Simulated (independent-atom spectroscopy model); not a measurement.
## X-ray reflectivity of Pd / InP

Simulated: specular X-ray reflectivity by Parratt recursion with Névot-Croce roughness and Henke factors; no beam divergence or background; θ is the grazing angle of incidence, not 2θ. Photon energy 6930.3 eV; layers from the top.

| layer | density (g/cm³) | thickness (nm) | roughness of its top (nm) |
| --- | --- | --- | --- |
| Pd | 11.66 | 18.6 | 0.19 |
| InP | 4.81 | substrate | 0.59 |

(θ (°), log₁₀ R): (0.100, -0.02), (0.150, -0.03), (0.200, -0.04), (0.250, -0.05), (0.300, -0.07), (0.350, -0.08), (0.400, -0.11), (0.450, -0.15), (0.500, -0.23), (0.550, -0.46), (0.600, -1.03), (0.650, -1.00), (0.700, -1.18), (0.750, -1.74), (0.800, -1.79), (0.850, -1.60), (0.900, -1.74), (0.950, -2.19), (1.000, -2.47), (1.050, -2.18), (1.100, -2.11), (1.150, -2.32), (1.200, -2.76), (1.250, -2.86), (1.300, -2.59), (1.350, -2.54), (1.400, -2.73), (1.450, -3.11), (1.500, -3.21), (1.550, -2.98), (1.600, -2.90), (1.650, -3.04), (1.700, -3.34), (1.750, -3.51), (1.800, -3.33), (1.850, -3.23), (1.900, -3.30), (1.950, -3.54), (2.000, -3.74), (2.050, -3.66), (2.100, -3.54), (2.150, -3.56), (2.200, -3.72), (2.250, -3.91), (2.300, -3.93), (2.350, -3.82), (2.400, -3.80), (2.450, -3.90), (2.500, -4.06), (2.550, -4.14)

The reflectivity stays below one half from 0.55° on. Away from its ends the grid shows 8 minima deeper than 0.02 in log₁₀ R, and log₁₀ R is -4.1 at 2.55°.
